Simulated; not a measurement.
**Run, Pb₂ClOF**

input.yaml

```yaml
crystal:
  lattice:
    - [-5.751941, 0.010963, -0.007345]
    - [0.010972, -5.780516, -0.001679]
    - [0.002562, 2.892096, 6.287516]
  atoms:
    - { symbol: Pb, position: [0.806298, 0.941116, 0.299432] }
    - { symbol: Pb, position: [0.199463, 0.375462, 0.260078] }
    - { symbol: Pb, position: [0.780747, 0.594355, 0.713005] }
    - { symbol: Pb, position: [0.203161, 0.080133, 0.688484] }
    - { symbol: O, position: [0.012056, 0.252028, 0.470991] }
    - { symbol: O, position: [0.99163, 0.726801, 0.471908] }
    - { symbol: F, position: [0.47272, 0.266037, 0.529947] }
    - { symbol: F, position: [0.490668, 0.755632, 0.473493] }
    - { symbol: Cl, position: [0.805278, 0.225777, 0.999538] }
    - { symbol: Cl, position: [0.232572, 0.777251, 0.999233] }
kpoints:
  mp_grid: { grid: [3, 4, 3], shift: [0.0, 0.0, 0.5] }
magnetization:
  spin_polarized: false
scf:
  occupations: { method: fermi_dirac, width: 0.063 }
  lower_state_search: "off"
  max_iter: 200
hamiltonian:
  pseudopotentials: { kind: paw }
  xc: r2scan
total_charge: -2
basis:
  ecutwfc: 500
  fft_grid_basis: typed
output:
  forces: true
  stress: true
  eigenvalues: true
  bader: true
  populations: true
  elf: true
  write_potential: true
  volumetric_format: npy
  dos:
    e_range: [-12, 8]
    de: 0.05
    projected: { site_lists: { Cl: [Cl], F: [F], O: [O], Pb: [Pb] } }
checkpoint:
  read: saved_state
```

The saved state is an earlier solution for the same cell, perhaps on another mesh. 

Excerpt of what it printed:

```
Pseudopotentials: kind: paw
Pseudopotential: Pb, paw, valence charge 14, recommended cutoff 500 eV (meta_gga), Pb.paw
Pseudopotential: O, paw, valence charge 6, recommended cutoff 500 eV (meta_gga), O.paw
Pseudopotential: F, paw, valence charge 7, recommended cutoff 500 eV (meta_gga), F.paw
Pseudopotential: Cl, paw, valence charge 7, recommended cutoff 500 eV (meta_gga), Cl.paw
Functional definition: r2SCAN
  exchange = r2scan_x(k0 = k0, k1 = k1, a1 = a1)
  correlation = r2scan_c
Crystal: 10 atoms, lattice volume = 209.026 Å³
Basis set: ecut = 500 eV, 5351 PW (Γ), exchange–correlation on 180×180×216 points (64 copies of the dense FFT grid, shifted against one another)
Bands: 59, of which v1, the nominal top of the filled ones, is band 49 counted from 1 (48 counted from 0)
Symmetry: 1 space group operations
Space group: P1 (ITA 1), of the structure as read, at distance tolerance 5.9e-5 Å
k-points: 19 of 36 (time reversal used)
Initial density: read from a saved state, or passed on in memory by an earlier SCF of this step, an earlier step, the calling program or the single point that the run made first
Functional: x = r2scan, c = r2scan; τ floored in thin density (d = 2e-4 eV/Å³)
SCF iter   1: F=-52593.4360 eV  Δρ=1.03e-3  dr2=9.75e-4  dr2_τ=2.69e-3
SCF iter   2: F=-52593.4375 eV  Δρ=3.08e-4  dr2=2.01e-4  dr2_τ=2.35e-5
SCF iter   3: F=-52593.4376 eV  Δρ=9.92e-5  dr2=2.92e-5  dr2_τ=2.44e-6
SCF iter   4: F=-52593.4376 eV  Δρ=3.02e-5  dr2=1.63e-6  dr2_τ=2.15e-7
SCF iter   5: F=-52593.4376 eV  Δρ=9.63e-6  dr2=2.63e-7  dr2_τ=1.62e-8
SCF iter   6: F=-52593.4376 eV  Δρ=3.18e-6  dr2=4.24e-8  dr2_τ=1.44e-9
Free energy (F): -52593.4376 eV
Harris-Foulkes:  -52593.4376 eV  (|F-HF|=1.50e-8)
Internal energy: -52593.3778 eV  (E = F + TS)
E sigma→0 (E₀):  -52593.4077 eV
Entropy (-TS):   -0.0598 eV (-5.981 meV/atom)
Fermi energy:    9.8453 eV
--- Per-component energies (eV) ---
  E_band       = -395.9598
  E_kinetic    = 2273.2829
  E_local      = -7605.3047  (includes V_loc(G=0)·N_el)
  E_nonlocal   = 1707.7353
  E_hartree    = 3016.1861
  E_xc         = -1368.6022
  E_vxc        = -1323.0380  (∫ρ·V_xc dr)
  E_paw        = -43790.4156  (= ΣΔE_a)
  E_vpaw       = -1568.8985  (= ΣTr[D̂ρ^β])
  E_aug_tail   = 0.0042  (compensation charges beyond the density's cutoff)
  E_vtau       = 87.8807  (kinetic-family band-sum trace: ∫τ·v_τ [+ j·A + Jᵃ·Aᵃ] dr)
  E_ewald      = -6829.7264
  E_core_change = 3.4625  (= ΣΔE_core)
  E_smearing   = -0.0598  (= −TS)
  E_deformation_potential = -26.4917  (in the stress; not in F)
--- Forces (eV/Å), atoms counted from 1 ---
  atom   1  Pb     2.5709     2.2176    -1.7620
  atom   2  Pb    -1.5764    -1.1909    -0.2568
  atom   3  Pb     0.4076    -0.3717     0.2132
  atom   4  Pb    -0.8012     0.1328     0.5183
  atom   5  O     -0.8014    -0.5589     1.3706
  atom   6  O     -0.1671    -0.1539     0.1709
  atom   7  F     -0.3494    -0.2881    -0.1461
  atom   8  F      0.1701     0.1279    -0.0209
  atom   9  Cl     0.8144    -0.0984     0.0186
  atom  10  Cl    -0.2675     0.1836    -0.1060
--- Stress (GPa, compression-positive) ---
        6.2774       2.9702      -1.0449
        2.9702       5.6969      -0.3071
       -1.0449      -0.3071       3.9344
  P = ⅓ Tr σ = 5.3029 GPa (53.029 kbar)
--- Löwdin populations: 10 sites ---
  site symbol       q [e]
     0     Pb     13.3950
     1     Pb     13.3736
     2     Pb     13.5362
     3     Pb     13.3928
     4      O      6.8507
     5      O      6.8545
     6      F      7.5894
     7      F      7.6071
     8     Cl      7.4630
     9     Cl      7.5139
  spilling = 0.0043 (of n_electrons = 98.0000)
--- Bader charges: 10 sites ---
  site symbol  charge [e]  shift [e]
     0     Pb      1.0217     0.0012
     1     Pb      1.0854     0.0004
     2     Pb      0.8952     0.0002
     3     Pb      1.0439     0.0003
     4      O     -1.2859     0.0015
     5      O     -1.2819     0.0003
     6      F     -0.8652     0.0001
     7      F     -0.8691     0.0000
     8     Cl     -0.8686     0.0000
     9     Cl     -0.8756     0.0000
```

Origin: a strained cell with displaced atoms, so it need not be a known compound. Caveats: many states at the Fermi level without spin polarisation, so a magnetic state may lie lower; the k mesh is coarse if the cell is a metal; atoms or cell far from equilibrium; charged cell with a uniform background.

Time and hardware: the run behind this (10 atoms in its input) needed 2.3 min of wall time on 2 threads (processor not recorded). The program was a development build.
